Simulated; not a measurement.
A run. Input:

Input:
```yaml
crystal:
  lattice:
    - [-4.8546748247, 4.8546748247, 14.5969766728]
    - [4.8546748247, -4.8546748247, 14.5969766728]
    - [4.8546748247, 4.8546748247, -14.5969766728]
  atoms:
    - { symbol: La, position: [0.577934222, 0.466917955, 0.6246857899] }
    - { symbol: La, position: [0.533082045, 0.1577678349, 0.111016267] }
    - { symbol: La, position: [0.8422321651, 0.9532484321, 0.3753142101] }
    - { symbol: La, position: [0.0467515679, 0.422065778, 0.888983733] }
    - { symbol: La, position: [0.172065778, 0.2967515679, 0.388983733] }
    - { symbol: La, position: [0.216917955, 0.827934222, 0.1246857899] }
    - { symbol: La, position: [0.9077678349, 0.783082045, 0.611016267] }
    - { symbol: La, position: [0.7032484321, 0.0922321651, 0.8753142101] }
    - { symbol: La, position: [0.1669635846, 0.1669635846, 0.0] }
    - { symbol: La, position: [0.8330364154, 0.8330364154, 0.0] }
    - { symbol: La, position: [0.5830364154, 0.0830364154, 0.5] }
    - { symbol: La, position: [0.9169635846, 0.4169635846, 0.5] }
    - { symbol: La, position: [0.875, 0.5057778837, 0.1307778837] }
    - { symbol: La, position: [0.4942221163, 0.625, 0.3692221163] }
    - { symbol: La, position: [0.375, 0.7442221163, 0.8692221163] }
    - { symbol: La, position: [0.2557778837, 0.125, 0.6307778837] }
    - { symbol: Te, position: [0.5084335979, 0.1103938357, 0.2527935473] }
    - { symbol: Te, position: [0.8896061643, 0.1423997116, 0.3980397622] }
    - { symbol: Te, position: [0.8576002884, 0.2556400506, 0.7472064527] }
    - { symbol: Te, position: [0.7443599494, 0.4915664021, 0.6019602378] }
    - { symbol: Te, position: [0.2415664021, 0.9943599494, 0.1019602378] }
    - { symbol: Te, position: [0.8603938357, 0.7584335979, 0.7527935473] }
    - { symbol: Te, position: [0.8923997116, 0.1396061643, 0.8980397622] }
    - { symbol: Te, position: [0.0056400506, 0.1076002884, 0.2472064527] }
    - { symbol: Te, position: [0.0730548151, 0.8260107705, 0.6059082163] }
    - { symbol: Te, position: [0.1739892295, 0.7798974458, 0.2470440447] }
    - { symbol: Te, position: [0.2201025542, 0.4671465989, 0.3940917837] }
    - { symbol: Te, position: [0.5328534011, 0.9269451849, 0.7529559553] }
    - { symbol: Te, position: [0.6769451849, 0.7828534011, 0.2529559553] }
    - { symbol: Te, position: [0.5760107705, 0.3230548151, 0.1059082163] }
    - { symbol: Te, position: [0.5298974458, 0.4239892295, 0.7470440447] }
    - { symbol: Te, position: [0.2171465989, 0.4701025542, 0.8940917837] }
    - { symbol: Te, position: [0.8414313476, 0.4365127115, 0.2459450565] }
    - { symbol: Te, position: [0.5634872885, 0.809432345, 0.4049186361] }
    - { symbol: Te, position: [0.190567655, 0.5954862911, 0.7540549435] }
    - { symbol: Te, position: [0.4045137089, 0.1585686524, 0.5950813639] }
    - { symbol: Te, position: [0.9085686524, 0.6545137089, 0.0950813639] }
    - { symbol: Te, position: [0.1865127115, 0.0914313476, 0.7459450565] }
    - { symbol: Te, position: [0.559432345, 0.8134872885, 0.9049186361] }
    - { symbol: Te, position: [0.3454862911, 0.440567655, 0.2540549435] }
kpoints:
  mp_grid: { grid: [4, 4, 4] }
hamiltonian:
  xc: r2scan
  pseudopotentials: { kind: paw }
scf:
  occupations: { method: gaussian, width: 0.01 }
relax:
  f_tol: 0.01
  max_steps: 60
  cell: { stress_tol: 0.008 }
output: { eigenvalues: true }
```

Output (shortened):

```
basis.fft_grid_basis auto: the FFT boxes are laid along the combinations [[1, 0, 1], [0, 1, 1], [0, 0, 1]] of the cell's own vectors, 9.709, 9.709 and 16.131 Å …
Pseudopotential: La, paw, valence charge 11
Pseudopotential: Te, paw, valence charge 16
Functional definition: r2SCAN
Crystal: 40 atoms, lattice volume = 1376.078 Å³
Basis set: ecut = 500 eV, 34925 PW (Γ), FFT grids on a1+a3, a2+a3, a3, exchange–correlation on 288×288×480 points (64 copies of the dense FFT grid, shifted against one another)
Bands: 336, of which v1, the nominal top of the filled ones, is band 280 counted from 1 (279 counted from 0)
Symmetry: 8 space group operations
Space group: I-42d (ITA 122), of the structure as read, at distance tolerance 1.1e-4 Å
k-points: 13 of 64 (time reversal used)
WARN: concurrent solve slots capped 8 → 5 …
SCF 1 converged in 9 iterations: F = -268185.439094 eV  dr2 = 8.32e-8
relax step   1: F+E_penalty+E_count = -268185.43909448 eV  Δ(F+E_penalty+E_count) = +0.000e0 eV  max|allowed force component| = 1.303e-3 eV/Å  Δτ_max = 0.0000 Å  P = -0.003 GPa  Ω = 1376.078 Å³  (9 SCF iters, dr2 threshold 1.00e-7 eV, accepted)
Crystal: 40 atoms, lattice volume = 1376.078 Å³
WARN: concurrent solve slots capped 8 → 5 …
SCF 2 converged in 7 iterations: F = -268185.439095 eV  dr2 = 1.59e-12
relax step   2: F+E_penalty+E_count = -268185.43909453 eV  Δ(F+E_penalty+E_count) = -4.645e-8 eV  max|allowed force component| = 1.306e-3 eV/Å  Δτ_max = 0.0000 Å  P = -0.003 GPa  Ω = 1376.078 Å³  stress off target by 2.92e-3 GPa  SCF on the basis re-selected …
SCF converged after 7 iterations
Free energy (F): -268185.439095 eV
Harris-Foulkes:  -268185.439095 eV  (|F-HF|=1.16e-10)
Internal energy: -268185.439095 eV  (E = F + TS)
E sigma→0 (E₀):  -268185.439095 eV
Fermi energy:    10.008033 eV
--- Per-component energies (eV) ---
  E_band       = -7061.220964
  E_kinetic    = 7384.695094
  E_local      = -37487.888891  (includes V_loc(G=0)·N_el)
  E_nonlocal   = -5919.573441
  E_hartree    = 22181.675062
  E_xc         = -4889.002296
  E_vxc        = -5248.289961  (∫ρ·V_xc dr)
  E_paw        = -199502.160647  (= ΣΔE_a)
  E_vpaw       = -10441.206415  (= ΣTr[D̂ρ^β])
  E_aug_tail   = -0.000881  (compensation charges beyond the density's cutoff)
  E_vtau       = 287.693432  (kinetic-family band-sum trace: ∫τ·v_τ [+ j·A + Jᵃ·Aᵃ] dr)
  E_ewald      = -49961.115824
  E_core_change = 7.932729  (= ΣΔE_core)
  E_smearing   =  0.000000  (= −TS)
  E_closure    = 0.000000  (closes the sum)
  Σ components = -268185.439095   (vs F -268185.439095, Δ=0.00e0)
--- Forces (eV/Å), atoms counted from 1 ---
  atom   1  La     0.00080915    -0.00023383     0.00091826
  atom   2  La    -0.00023383    -0.00080915    -0.00091826
  atom   3  La    -0.00080915     0.00023383     0.00091826
  atom   4  La     0.00023383     0.00080915    -0.00091826
  atom   5  La     0.00080915     0.00023383    -0.00091826
  atom   6  La    -0.00023383     0.00080915     0.00091826
  atom   7  La    -0.00080915    -0.00023383    -0.00091826
  atom   8  La     0.00023383    -0.00080915     0.00091826
  atom   9  La     0.00000000     0.00000000    -0.00130595
  atom  10  La     0.00000000     0.00000000     0.00130595
  atom  11  La     0.00000000     0.00000000     0.00130595
  atom  12  La     0.00000000     0.00000000    -0.00130595
  atom  13  La     0.00013590     0.00000000     0.00000000
  atom  14  La     0.00000000    -0.00013590     0.00000000
  atom  15  La    -0.00013590     0.00000000     0.00000000
  atom  16  La     0.00000000     0.00013590     0.00000000
  atom  17  Te    -0.00000270     0.00005917    -0.00099861
  atom  18  Te     0.00005917     0.00000270     0.00099861
  atom  19  Te     0.00000270    -0.00005917    -0.00099861
  atom  20  Te    -0.00005917    -0.00000270     0.00099861
  atom  21  Te    -0.00000270    -0.00005917     0.00099861
  atom  22  Te     0.00005917    -0.00000270    -0.00099861
  atom  23  Te     0.00000270     0.00005917     0.00099861
  atom  24  Te    -0.00005917     0.00000270    -0.00099861
  atom  25  Te    -0.00038497    -0.00034302     0.00030388
  atom  26  Te    -0.00034302     0.00038497    -0.00030388
  atom  27  Te     0.00038497     0.00034302     0.00030388
  atom  28  Te     0.00034302    -0.00038497    -0.00030388
  atom  29  Te    -0.00038497     0.00034302    -0.00030388
  atom  30  Te    -0.00034302    -0.00038497     0.00030388
  atom  31  Te     0.00038497    -0.00034302    -0.00030388
  atom  32  Te     0.00034302     0.00038497     0.00030388
  atom  33  Te    -0.00032273     0.00042186     0.00038535
  atom  34  Te     0.00042186     0.00032273    -0.00038535
  atom  35  Te     0.00032273    -0.00042186     0.00038535
  atom  36  Te    -0.00042186    -0.00032273    -0.00038535
  atom  37  Te    -0.00032273    -0.00042186    -0.00038535
  atom  38  Te     0.00042186    -0.00032273     0.00038535
  atom  39  Te     0.00032273     0.00042186    -0.00038535
  atom  40  Te    -0.00042186     0.00032273     0.00038535
  max |Σ_I F_I| component: 1.08e-18 eV/Å
--- Stress (GPa, compression-positive) ---
       -0.002693       0.000000       0.000000
        0.000000      -0.002693       0.000000
        0.000000       0.000000      -0.002922
  P = ⅓ Tr σ = -0.0028 GPa (-0.028 kbar)
--- Band table (eV; the first three rows and the last of 13) ---
  k-point 0: bands = ["-27.4349", "-27.4345", "-27.4338", "-27.4338", "-27.4336", "-27.4333", "-27.4333", "-27.4331", "-27.4328", "-27.4326", "-27.4323", "-27.4323", "-27.4323", "-27.4320", "-27.4316", "-27.4316", "-27.4222", "-27.4221", "-27.4220", …
  k-point 1: bands = ["-27.4348", "-27.4345", "-27.4340", "-27.4338", "-27.4336", "-27.4335", "-27.4330", "-27.4329", "-27.4329", "-27.4326", "-27.4324", "-27.4322", "-27.4321", "-27.4321", "-27.4317", "-27.4317", "-27.4221", "-27.4220", "-27.4220", …
  k-point 2: bands = ["-27.4345", "-27.4345", "-27.4342", "-27.4342", "-27.4333", "-27.4333", "-27.4332", "-27.4332", "-27.4326", "-27.4326", "-27.4323", "-27.4323", "-27.4319", "-27.4319", "-27.4319", "-27.4319", "-27.4220", "-27.4220", "-27.4219", …
  k-point 12: bands = ["-27.4347", "-27.4347", "-27.4337", "-27.4337", "-27.4334", "-27.4334", "-27.4333", "-27.4333", "-27.4327", "-27.4327", "-27.4322", "-27.4322", "-27.4321", "-27.4321", "-27.4316", "-27.4316", "-27.4222", "-27.4222", "-27.4219", …
--- Relaxed structure (1 steps of the walk, 1 accepted, 1 SCFs on fresh bases) ---
  F+E_penalty+E_count = -268185.43909453 eV   max|allowed force component| = 1.306e-3 eV/Å   (the final SCF, on the basis selected at the relaxed cell)
  cell:  # Å, volume = 1376.0785 Å³
    - [-4.8546748247, 4.8546748247, 14.5969766728]
    - [4.8546748247, -4.8546748247, 14.5969766728]
    - [4.8546748247, 4.8546748247, -14.5969766728]
  atoms:
    - { symbol: La, position: [0.577934222, 0.466917955, 0.6246857899] }
    - { symbol: La, position: [0.533082045, 0.15776783490000001, 0.111016267] }
    - { symbol: La, position: [0.8422321651, 0.9532484321000001, 0.3753142101] }
    - { symbol: La, position: [0.04675156790000004, 0.4220657780000001, 0.8889837330000001] }
    - { symbol: La, position: [0.172065778, 0.2967515679, 0.388983733] }
    - { symbol: La, position: [0.21691795499999997, 0.8279342219999999, 0.12468578989999998] }
    - { symbol: La, position: [0.9077678348999999, 0.783082045, 0.611016267] }
    - { symbol: La, position: [0.7032484321000001, 0.09223216510000007, 0.8753142101] }
    - { symbol: La, position: [0.1669635846, 0.1669635846, 0.0] }
    - { symbol: La, position: [0.8330364154, 0.8330364154, 0.0] }
    - { symbol: La, position: [0.5830364154, 0.08303641540000004, 0.5] }
    - { symbol: La, position: [0.9169635845999999, 0.41696358459999994, 0.5] }
    - { symbol: La, position: [0.875, 0.5057778837, 0.13077788370000004] }
    - { symbol: La, position: [0.4942221162999999, 0.6249999999999999, 0.3692221163] }
    - { symbol: La, position: [0.375, 0.7442221163, 0.8692221163] }
    - { symbol: La, position: [0.2557778837000001, 0.12500000000000003, 0.6307778837] }
    - { symbol: Te, position: [0.5084335979000001, 0.11039383570000005, 0.2527935473] }
    - { symbol: Te, position: [0.8896061643, 0.14239971159999995, 0.39803976220000004] }
    - { symbol: Te, position: [0.8576002884, 0.2556400506, 0.7472064527] }
    - { symbol: Te, position: [0.7443599493999999, 0.4915664020999999, 0.6019602378] }
    - { symbol: Te, position: [0.24156640210000002, 0.9943599494, 0.10196023779999996] }
    - { symbol: Te, position: [0.8603938357, 0.7584335979000001, 0.7527935473] }
    - { symbol: Te, position: [0.8923997116, 0.13960616429999995, 0.8980397622] }
    - { symbol: Te, position: [0.005640050599999974, 0.10760028839999998, 0.24720645269999997] }
    - { symbol: Te, position: [0.07305481514999998, 0.8260107704750002, 0.6059082162750001] }
    - { symbol: Te, position: [0.17398922952499993, 0.7798974458000001, 0.247044044675] }
    - { symbol: Te, position: [0.22010255419999997, 0.467146598875, 0.3940917837249999] }
    - { symbol: Te, position: [0.532853401125, 0.92694518485, 0.752955955325] }
    - { symbol: Te, position: [0.67694518485, 0.782853401125, 0.2529559553250001] }
    - { symbol: Te, position: [0.576010770475, 0.32305481515, 0.10590821627500001] }
    - { symbol: Te, position: [0.5298974458, 0.42398922952499996, 0.747044044675] }
    - { symbol: Te, position: [0.21714659887499999, 0.4701025542, 0.894091783725] }
    - { symbol: Te, position: [0.8414313475999999, 0.43651271149999993, 0.24594505649999998] }
    - { symbol: Te, position: [0.5634872885, 0.809432345, 0.4049186361] }
    - { symbol: Te, position: [0.19056765500000006, 0.5954862911, 0.7540549434999999] }
    - { symbol: Te, position: [0.40451370890000005, 0.15856865239999998, 0.5950813639000001] }
    - { symbol: Te, position: [0.9085686523999998, 0.6545137089, 0.09508136390000001] }
    - { symbol: Te, position: [0.18651271150000004, 0.09143134759999999, 0.7459450565000001] }
    - { symbol: Te, position: [0.559432345, 0.8134872885, 0.9049186361000001] }
    - { symbol: Te, position: [0.3454862911, 0.44056765500000006, 0.2540549435] }
```

Cost: about 60 core-minutes (a rough figure) on shared cores.

The first step of the workflow began from a Materials Project structure, measured or hypothetical; the Crystallography Open Database copy checked does not list it. Its standing as an ambient phase is unchecked. The r²SCAN relaxation kept the symmetry of its start; its stability against distortions is not shown here. Spin–orbit coupling is left out wherever it is not named.

Potentials: the later of the program's two PAW sets.

The program is a plane-wave DFT code.
